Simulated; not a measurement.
A run. Input:

Input:
```yaml
crystal:
  lattice:
    - [2.505602489, 0.0, 0.0]
    - [-1.2528012445, 2.1699154073, 0.0]
    - [0.0, 0.0, 19.8002001602]
  atoms:
    - { symbol: B, position: [0.0, 0.0, 0.083514271] }
    - { symbol: N, position: [0.3333333333, 0.6666666667, 0.0836219766] }
    - { symbol: B, position: [0.3333333333, 0.6666666667, 0.2500587328] }
    - { symbol: N, position: [0.6666666667, 0.3333333333, 0.2501684252] }
    - { symbol: B, position: [0.6666666667, 0.3333333333, 0.4162785929] }
    - { symbol: N, position: [0.0, 0.0, 0.4163580015] }
    - { symbol: B, position: [0.0, 0.0, 0.583514271] }
    - { symbol: N, position: [0.6666666667, 0.3333333333, 0.5836219766] }
    - { symbol: B, position: [0.6666666667, 0.3333333333, 0.7500587328] }
    - { symbol: N, position: [0.3333333333, 0.6666666667, 0.7501684252] }
    - { symbol: B, position: [0.3333333333, 0.6666666667, 0.9162785929] }
    - { symbol: N, position: [0.0, 0.0, 0.9163580015] }
kpoints:
  mp_grid: { grid: [13, 13, 2] }
  band_path:
    path:
      - [[0.0, 0.0, 0.0], [0.5, 0.0, 0.0], [0.3333333333, 0.3333333333, 0.0], [0.0, 0.0, 0.0], [0.0, 0.0, 0.5], [0.5, 0.0, 0.5], [0.3333333333, 0.3333333333, 0.5], [0.0, 0.0, 0.5]]  # Γ-M-K-Γ-A-L-H-A
      - [[0.5, 0.0, 0.5], [0.5, 0.0, 0.0]]  # L-M
      - [[0.3333333333, 0.3333333333, 0.5], [0.3333333333, 0.3333333333, 0.0]]  # H-K
      - [VBM, CBM]
    npoints: 12
basis: { xc_grid: 2 }
hamiltonian:
  xc: pbe
  dispersion: d3bj
  pseudopotentials: { paw: { folder: ./paw }, kind: paw }
scf:
  n_extra_bands: 24
  convergence: { dr2_threshold: 0.0000000001 }
  occupations: { method: fixed }
checkpoint: { write: static.run }
output:
  forces: true
  stress: true
  eigenvalues: true
  cutoff_correction: 700 eV
  dos:
    e_range: [-15.0, 12.0]
    de: 0.05
    nscf_kmesh: { grid: [19, 19, 3] }
    projected: { site_lists: { cell: [B, N] } }
```

Output (shortened):

```
Pseudopotential: B, paw, valence charge 3
Pseudopotential: N, paw, valence charge 5
Functional definition: PBE
Crystal: 12 atoms, lattice volume = 107.653 Å³
Basis set: ecut = 420 eV, 2089 PW (Γ), exchange–correlation on 36×36×270 points (8 copies of the dense FFT grid, shifted against one another)
Bands: 48, of which v1, the nominal top of the filled ones, is band 24 counted from 1 (23 counted from 0)
Symmetry: 12 space group operations
Space group: P63mc (ITA 186), of the structure as read, at distance tolerance 4.8e-5 Å
k-points: 42 of 338
SCF iter   1: F=—  HF=-3264.103949 eV  |F-HF|=—  |Δ(HF+E_count)|=         —  Δρ=1.46e-1  dr2=2.26e1  ethr=3.10e-3  ⟨swp⟩=4.6  Hψ=7028  notcnv=0  defer=771
preconditioner: auto → none
SCF iter   2: F=—  HF=-3256.931923 eV  |F-HF|=—  |Δ(HF+E_count)|=    7.17e0  Δρ=6.96e-2  dr2=2.83e0  ethr=3.10e-3  ⟨swp⟩=3.5  Hψ=4012  notcnv=0  defer=880
SCF iter   3: F=—  HF=-3256.199810 eV  |F-HF|=—  |Δ(HF+E_count)|=   7.32e-1  Δρ=2.32e-2  dr2=3.30e-1  ethr=3.10e-3  ⟨swp⟩=2.3  Hψ=3021  notcnv=0  defer=798
SCF iter   4: F=—  HF=-3256.162983 eV  |F-HF|=—  |Δ(HF+E_count)|=   3.68e-2  Δρ=8.50e-3  dr2=4.37e-2  ethr=6.88e-4  ⟨swp⟩=2.2  Hψ=1922  notcnv=0  defer=918
SCF iter   5: F=—  HF=-3256.161449 eV  |F-HF|=—  |Δ(HF+E_count)|=   1.53e-3  Δρ=1.35e-3  dr2=1.08e-3  ethr=9.10e-5  ⟨swp⟩=2.6  Hψ=2241  notcnv=0  defer=924
SCF iter   6: F=—  HF=-3256.161594 eV  |F-HF|=—  |Δ(HF+E_count)|=   1.45e-4  Δρ=2.06e-4  dr2=2.72e-5  ethr=2.26e-6  ⟨swp⟩=2.6  Hψ=2260  notcnv=0  defer=923
SCF iter   7: F=—  HF=-3256.161574 eV  |F-HF|=—  |Δ(HF+E_count)|=   1.98e-5  Δρ=5.06e-5  dr2=2.93e-6  ethr=5.66e-8  ⟨swp⟩=2.0  Hψ=2249  notcnv=0  defer=749
SCF iter   8: F=—  HF=-3256.161574 eV  |F-HF|=—  |Δ(HF+E_count)|=   1.81e-7  Δρ=2.20e-5  dr2=6.35e-7  ethr=6.10e-9  ⟨swp⟩=2.1  Hψ=2471  notcnv=0  defer=748
SCF iter  12: F=-3256.161574 eV  HF=-3256.161574 eV  |F-HF|=1.82e-12  |Δ(HF+E_count)|=  2.96e-11  Δρ=6.49e-8  dr2=4.00e-12  ethr=1.00e-12  ⟨swp⟩=4.0  Hψ=4880  notcnv=0
SCF 1 converged in 12 iterations: F = -3256.161574 eV  dr2 = 4.00e-12
NSCF: frozen V_eff on 28 k-points
NSCF: frozen V_eff on 28 k-points
NSCF: frozen V_eff on 28 k-points
NSCF: frozen V_eff on 2 k-points
NSCF: frozen V_eff on 5 k-points
NSCF: frozen V_eff on 17 k-points
NSCF: frozen V_eff on 18 k-points
NSCF: frozen V_eff on 5 k-points
NSCF: frozen V_eff on 25 k-points
NSCF: frozen V_eff on 5 k-points
NSCF: frozen V_eff on 7 k-points
NSCF: frozen V_eff on 12 k-points
NSCF: frozen V_eff on 18 k-points
NSCF: frozen V_eff on 3 k-points
NSCF: frozen V_eff on 20 k-points
NSCF: frozen V_eff on 8 k-points
NSCF: frozen V_eff on 3 k-points
NSCF: frozen V_eff on 11 k-points
NSCF: frozen V_eff on 9 k-points
NSCF: frozen V_eff on 124 k-points
NSCF: frozen V_eff on 80 k-points
SCF converged after 12 iterations
Free energy (F): -3256.161574 eV
Harris-Foulkes:  -3256.161574 eV  (|F-HF|=1.82e-12)
Internal energy: -3256.161574 eV  (E = F + TS)
E sigma→0 (E₀):  -3256.161574 eV
Estimated correction to a cutoff of 700 eV: -0.022554 eV
Fermi energy:    4.842992 eV
--- Per-component energies (eV) ---
  E_band       = -111.567798
  E_kinetic    = 1088.323956
  E_local      = -1958.988908  (includes V_loc(G=0)·N_el)
  E_nonlocal   = 258.565443
  E_hartree    = 661.974204
  E_xc         = -551.957403
  E_vxc        = -680.783998  (∫ρ·V_xc dr)
  E_paw        = -1242.137569  (= ΣΔE_a)
  E_vpaw       = -142.638115  (= ΣTr[D̂ρ^β])
  E_aug_tail   = 0.005481  (compensation charges beyond the density's cutoff)
  E_ewald      = -1510.241798
  E_disp       = -1.704979  (pairwise vdW)
  E_smearing   =  0.000000  (= −TS)
  E_closure    = 0.000000  (closes the sum)
  Σ components = -3256.161574   (vs F -3256.161574, Δ=0.00e0)
  [band-id]    e_kinetic+e_local+e_nonlocal+2·e_hartree+e_vxc+e_vpaw+e_augmentation_tail = -111.567734   (vs E_band -111.567798, Δ=6.40e-5)
--- Forces (eV/Å), atoms counted from 1 ---
  atom   1  B      0.00000000     0.00000000    -0.00019606
  atom   2  N      0.00000000     0.00000000     0.00049621
  atom   3  B      0.00000000     0.00000000    -0.00064322
  atom   4  N      0.00000000     0.00000000    -0.00050443
  atom   5  B      0.00000000     0.00000000     0.00018571
  atom   6  N      0.00000000     0.00000000     0.00066133
  atom   7  B      0.00000000     0.00000000    -0.00019606
  atom   8  N      0.00000000     0.00000000     0.00049621
  atom   9  B      0.00000000     0.00000000    -0.00064322
  atom  10  N      0.00000000     0.00000000    -0.00050443
  atom  11  B      0.00000000     0.00000000     0.00018571
  atom  12  N      0.00000000     0.00000000     0.00066133
  max |Σ_I F_I| component: 9.20e-7 eV/Å
--- Stress (GPa, compression-positive) ---
       -0.015562       0.000000       0.000000
        0.000000      -0.015562       0.000000
        0.000000       0.000000      -0.004093
  P = ⅓ Tr σ = -0.0117 GPa (-0.117 kbar)
--- Band table (eV; the first three rows and the last of 42) ---
  k-point 0: bands = ["-13.0061", "-12.9517", "-12.9107", "-12.7959", "-12.7522", "-12.6913", "-1.4369", "-0.9949", "-0.9592", "0.0650", "0.1111", "0.7398", "3.4344", "3.4344", "3.4348", "3.4348", "3.4737", "3.4737", "3.4745", "3.4745", "3.5149", "3.5149", …
  k-point 1: bands = ["-12.9878", "-12.9878", "-12.8540", "-12.8540", "-12.7121", "-12.7121", "-1.3174", "-1.3174", "-0.4744", "-0.4744", "0.5541", "0.5541", "3.4345", "3.4345", "3.4345", "3.4345", "3.4739", "3.4739", "3.4739", "3.4739", "3.5149", "3.5149", …
  k-point 2: bands = ["-12.8903", "-12.8369", "-12.7958", "-12.6830", "-12.6393", "-12.5795", "-1.2775", "-0.8394", "-0.8036", "0.2116", "0.2577", "0.8817", "2.9552", "2.9562", "2.9942", "2.9965", "3.0353", "3.0373", "3.2116", "3.2123", "3.2516", "3.2531", …
  k-point 41: bands = ["-9.2951", "-9.2951", "-9.2530", "-9.2530", "-9.2101", "-9.2101", "-3.2141", "-3.2141", "-3.1647", "-3.1647", "-3.1106", "-3.1106", "-2.1804", "-2.1804", "-2.1361", "-2.1361", "-2.0931", "-2.0931", "4.4578", "4.4578", "4.6674", …
```

Cost: very roughly 2.8 core-minutes on shared cores.

Space group P6_3mc. The start of the workflow was typed in or built on a structure type. Its sites differ from those of the usual phase in this space group: another stacking or structure type. The PBE+D3(BJ) relaxation kept the symmetry of its start; its stability against distortions is not shown here.

Potentials: the earlier of the program's two PAW sets.

The program is a plane-wave DFT code.
